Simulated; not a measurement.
Input file for the program:

Input:
```yaml
crystal:
  lattice:
    - [8.419715091, 0.0, 0.0]
    - [-4.2098575455, 7.2916871614, 0.0]
    - [0.0, 0.0, 6.3364617834]
  atoms:
    - { symbol: Y, position: [0.0, 0.757490977, 0.75] }
    - { symbol: Y, position: [0.0, 0.242509023, 0.25] }
    - { symbol: Y, position: [0.242509023, 0.0, 0.25] }
    - { symbol: Y, position: [0.757490977, 0.0, 0.75] }
    - { symbol: Y, position: [0.242509023, 0.242509023, 0.75] }
    - { symbol: Y, position: [0.757490977, 0.757490977, 0.25] }
    - { symbol: Y, position: [0.3333333333, 0.6666666667, 0.5] }
    - { symbol: Y, position: [0.6666666667, 0.3333333333, 0.5] }
    - { symbol: Y, position: [0.6666666667, 0.3333333333, 0.0] }
    - { symbol: Y, position: [0.3333333333, 0.6666666667, 0.0] }
    - { symbol: Ge, position: [0.3942939504, 0.0, 0.75] }
    - { symbol: Ge, position: [0.6057060496, 0.0, 0.25] }
    - { symbol: Ge, position: [0.3942939504, 0.3942939504, 0.25] }
    - { symbol: Ge, position: [0.6057060496, 0.6057060496, 0.75] }
    - { symbol: Ge, position: [0.0, 0.3942939504, 0.75] }
    - { symbol: Ge, position: [0.0, 0.6057060496, 0.25] }
kpoints:
  mp_grid: { grid: [6, 6, 7] }
basis: { xc_grid: 2 }
hamiltonian:
  xc: pbesol
  pseudopotentials: { kind: paw }
scf:
  occupations: { method: gaussian, width: 0.05 }
relax:
  f_tol: 0.002
  max_steps: 60
  cell: { stress_tol: 0.008 }
output: { eigenvalues: true }
```

Output (shortened):

```
Pseudopotential: Y, paw, valence charge 11
Pseudopotential: Ge, paw, valence charge 14
Functional definition: PBEsol
Crystal: 16 atoms, lattice volume = 389.020 Å³
Basis set: ecut = 420 eV, 7635 PW (Γ), exchange–correlation on 120×120×90 points (8 copies of the dense FFT grid, shifted against one another)
Bands: 117, of which v1, the nominal top of the filled ones, is band 97 counted from 1 (96 counted from 0)
Symmetry: 24 space group operations
Space group: P63/mcm (ITA 193), of the structure as read, at distance tolerance 7.3e-5 Å
k-points: 28 of 252
SCF iter   1: F=—  HF=-63485.899834 eV  |F-HF|=—  |Δ(HF+E_count)|=         —  Δρ=2.90e-3  dr2=3.22e-2  ethr=1.77e-3  ⟨swp⟩=6.1  Hψ=12896  notcnv=0  defer=27
preconditioner: auto → Kerker (q_TF=auto, 2.430 Å⁻¹)
SCF iter   2: F=—  HF=-63485.895486 eV  |F-HF|=—  |Δ(HF+E_count)|=   4.35e-3  Δρ=1.73e-3  dr2=1.50e-2  ethr=1.66e-5  ⟨swp⟩=2.1  Hψ=5729  notcnv=0  defer=80
SCF iter   3: F=—  HF=-63485.893594 eV  |F-HF|=—  |Δ(HF+E_count)|=   1.89e-3  Δρ=5.83e-4  dr2=2.56e-3  ethr=7.74e-6  ⟨swp⟩=3.0  Hψ=5486  notcnv=0  defer=80
SCF iter   4: F=—  HF=-63485.892536 eV  |F-HF|=—  |Δ(HF+E_count)|=   1.06e-3  Δρ=2.13e-4  dr2=3.38e-4  ethr=1.32e-6  ⟨swp⟩=2.0  Hψ=5352  notcnv=0  defer=80
SCF iter   5: F=—  HF=-63485.892465 eV  |F-HF|=—  |Δ(HF+E_count)|=   7.14e-5  Δρ=4.30e-5  dr2=2.42e-5  ethr=1.74e-7  ⟨swp⟩=2.0  Hψ=3508  notcnv=0  defer=80
SCF iter   6: F=—  HF=-63485.891890 eV  |F-HF|=—  |Δ(HF+E_count)|=   5.75e-4  Δρ=1.33e-5  dr2=1.04e-6  ethr=1.25e-8  ⟨swp⟩=2.0  Hψ=3553  notcnv=0  defer=80
SCF iter   7: F=-63485.891890 eV  HF=-63485.891890 eV  |F-HF|=1.92e-8  |Δ(HF+E_count)|=   1.21e-7  Δρ=3.10e-6  dr2=5.17e-8  ethr=5.15e-11  ⟨swp⟩=9.1  Hψ=13507  notcnv=0
SCF 1 converged in 7 iterations: F = -63485.891890 eV  dr2 = 5.17e-8
relax step   1: F+E_penalty+E_count = -63485.89188978 eV  Δ(F+E_penalty+E_count) = +0.000e0 eV  max|allowed force component| = 6.357e-3 eV/Å  Δτ_max = 0.0000 Å  P = +0.006 GPa  Ω = 389.020 Å³  (7 SCF iters, dr2 threshold 1.00e-7 eV, accepted)
Crystal: 16 atoms, lattice volume = 389.027 Å³
Basis set: ecut = 420 eV, 7623 PW (Γ), exchange–correlation on 120×120×90 points (8 copies of the dense FFT grid, shifted against one another)
iter 1 solved again at ethr=1.61e-8 eV; its pass at ethr=3.10e-3 eV (dr2=3.13e-5 eV) is discarded
SCF iter   1: F=—  HF=-63485.892512 eV  |F-HF|=—  |Δ(HF+E_count)|=         —  Δρ=1.06e-4  dr2=3.89e-5  ethr=1.61e-8  ⟨swp⟩=2.7  Hψ=12670  notcnv=0
preconditioner: auto → Kerker (q_TF=auto, 2.430 Å⁻¹)
SCF iter   2: F=—  HF=-63485.892501 eV  |F-HF|=—  |Δ(HF+E_count)|=   1.06e-5  Δρ=6.12e-5  dr2=1.54e-5  ethr=1.61e-8  ⟨swp⟩=1.1  Hψ=3278  notcnv=0
SCF iter   3: F=—  HF=-63485.891935 eV  |F-HF|=—  |Δ(HF+E_count)|=   5.67e-4  Δρ=9.10e-6  dr2=8.42e-7  ethr=7.92e-9  ⟨swp⟩=3.0  Hψ=6164  notcnv=0
SCF iter   4: F=—  HF=-63485.891935 eV  |F-HF|=—  |Δ(HF+E_count)|=   1.50e-7  Δρ=3.65e-6  dr2=5.32e-8  ethr=4.34e-10  ⟨swp⟩=2.0  Hψ=5723  notcnv=0
SCF iter   5: F=—  HF=-63485.891935 eV  |F-HF|=—  |Δ(HF+E_count)|=   4.77e-8  Δρ=1.38e-6  dr2=7.21e-9  ethr=2.74e-11  ⟨swp⟩=2.0  Hψ=5691  notcnv=0
SCF iter   6: F=-63485.891935 eV  HF=-63485.891935 eV  |F-HF|=3.49e-10  |Δ(HF+E_count)|=  9.97e-10  Δρ=4.07e-7  dr2=6.99e-10  ethr=1.64e-12  ⟨swp⟩=7.9  Hψ=12335  notcnv=0
SCF 2 converged in 6 iterations: F = -63485.891935 eV  dr2 = 6.99e-10
relax step   2: F+E_penalty+E_count = -63485.89193456 eV  Δ(F+E_penalty+E_count) = -4.478e-5 eV  max|allowed force component| = 2.155e-3 eV/Å  Δτ_max = 0.0015 Å  P = -0.008 GPa  Ω = 389.027 Å³  energy of the carried Pulay correction = -4.257e-7 eV  (6 SCF …
Crystal: 16 atoms, lattice volume = 389.022 Å³
iter 1 solved again at ethr=4.37e-9 eV; its pass at ethr=3.10e-3 eV (dr2=8.48e-6 eV) is discarded
SCF iter   1: F=—  HF=-63485.891945 eV  |F-HF|=—  |Δ(HF+E_count)|=         —  Δρ=2.65e-5  dr2=9.32e-6  ethr=4.37e-9  ⟨swp⟩=2.5  Hψ=12346  notcnv=0
preconditioner: auto → Kerker (q_TF=auto, 2.430 Å⁻¹)
SCF iter   2: F=—  HF=-63485.891948 eV  |F-HF|=—  |Δ(HF+E_count)|=   2.79e-6  Δρ=1.64e-5  dr2=4.11e-6  ethr=4.37e-9  ⟨swp⟩=1.0  Hψ=3276  notcnv=0
SCF iter   3: F=—  HF=-63485.891947 eV  |F-HF|=—  |Δ(HF+E_count)|=   9.10e-7  Δρ=3.62e-6  dr2=1.53e-7  ethr=2.12e-9  ⟨swp⟩=2.0  Hψ=3860  notcnv=0
SCF iter   4: F=—  HF=-63485.891947 eV  |F-HF|=—  |Δ(HF+E_count)|=   4.44e-8  Δρ=1.80e-6  dr2=2.71e-8  ethr=7.90e-11  ⟨swp⟩=2.0  Hψ=5723  notcnv=0
SCF iter   5: F=—  HF=-63485.891947 eV  |F-HF|=—  |Δ(HF+E_count)|=   1.07e-8  Δρ=8.25e-7  dr2=3.50e-9  ethr=1.40e-11  ⟨swp⟩=2.0  Hψ=5724  notcnv=0
SCF iter   6: F=-63485.891947 eV  HF=-63485.891947 eV  |F-HF|=6.11e-10  |Δ(HF+E_count)|=  4.51e-10  Δρ=2.56e-7  dr2=6.90e-10  ethr=1.00e-12  ⟨swp⟩=6.5  Hψ=11357  notcnv=0
SCF 3 converged in 6 iterations: F = -63485.891947 eV  dr2 = 6.90e-10
relax step   3: F+E_penalty+E_count = -63485.89194660 eV  Δ(F+E_penalty+E_count) = -1.204e-5 eV  max|allowed force component| = 1.154e-3 eV/Å  Δτ_max = 0.0003 Å  P = -0.001 GPa  Ω = 389.022 Å³  energy of the carried Pulay correction = -1.312e-7 eV  (6 SCF …
Crystal: 16 atoms, lattice volume = 389.022 Å³
iter 1 solved again at ethr=1.65e-8 eV; its pass at ethr=3.10e-3 eV (dr2=3.20e-5 eV) is discarded
SCF iter   1: F=—  HF=-63485.892507 eV  |F-HF|=—  |Δ(HF+E_count)|=         —  Δρ=3.40e-7  dr2=8.20e-10  ethr=1.65e-8  ⟨swp⟩=3.3  Hψ=22997  notcnv=0
preconditioner: auto → Kerker (q_TF=auto, 2.430 Å⁻¹)
SCF iter   2: F=—  HF=-63485.891944 eV  |F-HF|=—  |Δ(HF+E_count)|=   5.63e-4  Δρ=1.81e-7  dr2=2.93e-10  ethr=1.00e-12  ⟨swp⟩=3.2  Hψ=6533  notcnv=0
SCF iter   3: F=—  HF=-63485.891944 eV  |F-HF|=—  |Δ(HF+E_count)|=    0.00e0  Δρ=8.92e-8  dr2=1.18e-10  ethr=1.00e-12  ⟨swp⟩=1.0  Hψ=3276  notcnv=0
SCF iter   4: F=—  HF=-63485.891944 eV  |F-HF|=—  |Δ(HF+E_count)|=  3.64e-11  Δρ=4.04e-8  dr2=9.97e-12  ethr=1.00e-12  ⟨swp⟩=1.0  Hψ=3276  notcnv=0
SCF iter   5: F=-63485.891944 eV  HF=-63485.891944 eV  |F-HF|=7.28e-12  |Δ(HF+E_count)|=    0.00e0  Δρ=1.14e-8  dr2=9.70e-13  ethr=1.00e-12  ⟨swp⟩=6.5  Hψ=11499  notcnv=0
SCF 4 converged in 5 iterations: F = -63485.891944 eV  dr2 = 9.70e-13
relax step   4: F+E_penalty+E_count = -63485.89194405 eV  Δ(F+E_penalty+E_count) = +2.546e-6 eV  max|allowed force component| = 1.162e-3 eV/Å  Δτ_max = 0.0000 Å  P = -0.001 GPa  Ω = 389.022 Å³  stress off target by 2.32e-3 GPa  SCF on the basis re-selected at …
basis re-selected at this cell: Δ(F+E_penalty+E_count) = +2.546e-6 eV, ΔP = +0.000 GPa vs the last step
the relaxation is at rest under the 24 symmetry operations that the run kept from its start: a minimum is not shown …
SCF converged after 5 iterations
Stability not checked: this state was not tested for a lower state beside it, because too few of the mixer's solves of this state at the end of the SCF gave a …
Free energy (F): -63485.891944 eV
Harris-Foulkes:  -63485.891944 eV  (|F-HF|=7.28e-12)
Internal energy: -63485.881379 eV  (E = F + TS)
E sigma→0 (E₀):  -63485.886662 eV
Entropy (-TS):   -0.010565 eV (-0.660 meV/atom)
Fermi energy:    11.011497 eV
--- Per-component energies (eV) ---
  E_band       = -1638.212281
  E_kinetic    = 3735.827109
  E_local      = -20021.576454  (includes V_loc(G=0)·N_el)
  E_nonlocal   = 3031.812777
  E_hartree    = 8213.721074
  E_xc         = -2178.763558
  E_vxc        = -2385.685099  (∫ρ·V_xc dr)
  E_paw        = -39608.673669  (= ΣΔE_a)
  E_vpaw       = -2426.034628  (= ΣTr[D̂ρ^β])
  E_aug_tail   = 0.001958  (compensation charges beyond the density's cutoff)
  E_ewald      = -16665.225962
  E_core_change = 6.995345  (= ΣΔE_core)
  E_smearing   = -0.010565  (= −TS)
  E_closure    =  0.000000  (closes the sum)
  Σ components = -63485.891944   (vs F -63485.891944, Δ=0.00e0)
  [band-id]    e_kinetic+e_local+e_nonlocal+2·e_hartree+e_vxc+e_vpaw+e_augmentation_tail = -1638.212188   (vs E_band -1638.212281, Δ=9.24e-5)
--- Forces (eV/Å), atoms counted from 1 ---
  atom   1  Y     -0.00058092     0.00100618     0.00000000
  atom   2  Y      0.00058092    -0.00100618     0.00000000
  atom   3  Y     -0.00116184     0.00000000     0.00000000
  atom   4  Y      0.00116184     0.00000000     0.00000000
  atom   5  Y     -0.00058092    -0.00100618     0.00000000
  atom   6  Y      0.00058092     0.00100618     0.00000000
  atom   7  Y      0.00000000     0.00000000     0.00000000
  atom   8  Y      0.00000000     0.00000000     0.00000000
  atom   9  Y      0.00000000     0.00000000     0.00000000
  atom  10  Y      0.00000000     0.00000000     0.00000000
  atom  11  Ge     0.00030756     0.00000000     0.00000000
  atom  12  Ge    -0.00030756     0.00000000     0.00000000
  atom  13  Ge     0.00015378     0.00026636     0.00000000
  atom  14  Ge    -0.00015378    -0.00026636     0.00000000
  atom  15  Ge    -0.00015378     0.00026636     0.00000000
  atom  16  Ge     0.00015378    -0.00026636     0.00000000
  max |Σ_I F_I| component: 9.92e-18 eV/Å
--- Stress (GPa, compression-positive) ---
       -0.000602       0.000000       0.000000
        0.000000      -0.000602       0.000000
        0.000000       0.000000      -0.002320
  P = ⅓ Tr σ = -0.0012 GPa (-0.012 kbar)
--- Band table (eV; the first three rows and the last of 28) ---
  k-point 0: bands = ["-31.3736", "-31.3382", "-31.3362", "-31.3362", "-31.3246", "-31.3246", "-31.3197", "-31.3086", "-31.2230", "-31.2226", "-12.5952", "-12.5952", "-12.5951", "-12.5951", "-12.5925", "-12.5925", "-12.5883", "-12.5809", "-12.5787", …
  k-point 1: bands = ["-31.3714", "-31.3397", "-31.3356", "-31.3356", "-31.3252", "-31.3252", "-31.3149", "-31.3049", "-31.2276", "-31.2275", "-12.5952", "-12.5952", "-12.5951", "-12.5951", "-12.5927", "-12.5927", "-12.5875", "-12.5814", "-12.5808", …
  k-point 2: bands = ["-31.3655", "-31.3439", "-31.3340", "-31.3340", "-31.3268", "-31.3268", "-31.3016", "-31.2942", "-31.2411", "-31.2404", "-12.5951", "-12.5951", "-12.5948", "-12.5948", "-12.5932", "-12.5932", "-12.5861", "-12.5853", "-12.5853", …
  k-point 27: bands = ["-31.3526", "-31.3473", "-31.3351", "-31.3351", "-31.3312", "-31.3312", "-31.2789", "-31.2789", "-31.2592", "-31.2592", "-12.5937", "-12.5937", "-12.5933", "-12.5929", "-12.5929", "-12.5899", "-12.5867", "-12.5857", "-12.5852", …
--- Relaxed structure (3 steps of the walk, 3 accepted, 1 SCFs on fresh bases) ---
  F+E_penalty+E_count = -63485.89194405 eV   max|allowed force component| = 1.162e-3 eV/Å   (the final SCF, on the basis selected at the relaxed cell)
  cell:  # Å, volume = 389.0224 Å³
    - [8.421649925690891, 0.0, 0.0]
    - [-4.210824962845446, 7.2933627774276415, 0.0]
    - [0.0, 0.0, 6.333584604235033]
  atoms:
    - { symbol: Y, position: [5.551115123125783e-17, 0.7574520492922133, 0.75] }
    - { symbol: Y, position: [1.3877787807814457e-17, 0.24254795070778687, 0.25] }
    - { symbol: Y, position: [0.24254795070778684, 0.0, 0.25] }
    - { symbol: Y, position: [0.7574520492922132, 0.0, 0.75] }
    - { symbol: Y, position: [0.24254795070778684, 0.24254795070778687, 0.75] }
    - { symbol: Y, position: [0.7574520492922132, 0.7574520492922133, 0.25] }
    - { symbol: Y, position: [0.3333333333333334, 0.666666666666667, 0.5] }
    - { symbol: Y, position: [0.6666666666666669, 0.3333333333333334, 0.5] }
    - { symbol: Y, position: [0.6666666666666669, 0.3333333333333334, 0.0] }
    - { symbol: Y, position: [0.3333333333333334, 0.666666666666667, 0.0] }
    - { symbol: Ge, position: [0.39413362061550045, 0.0, 0.75] }
    - { symbol: Ge, position: [0.6058663793844996, 0.0, 0.25] }
    - { symbol: Ge, position: [0.39413362061550045, 0.39413362061550045, 0.25] }
    - { symbol: Ge, position: [0.6058663793844996, 0.6058663793844995, 0.75] }
    - { symbol: Ge, position: [0.0, 0.39413362061550045, 0.75] }
    - { symbol: Ge, position: [-5.551115123125783e-17, 0.6058663793844995, 0.25] }
```

Cost: very roughly 2.8 core-minutes on shared cores.

Space group P6_3/mcm. The workflow started from a Materials Project entry (that database holds measured and hypothetical structures alike); the Crystallography Open Database copy checked does not list it. Its standing as an ambient phase is unchecked. The PBEsol relaxation kept the symmetry of its start; its stability against distortions is not shown here. No spin polarisation was allowed. Spin–orbit coupling is left out wherever it is not named.

Potentials: the later of the program's two PAW sets.

The program is a plane-wave DFT code.
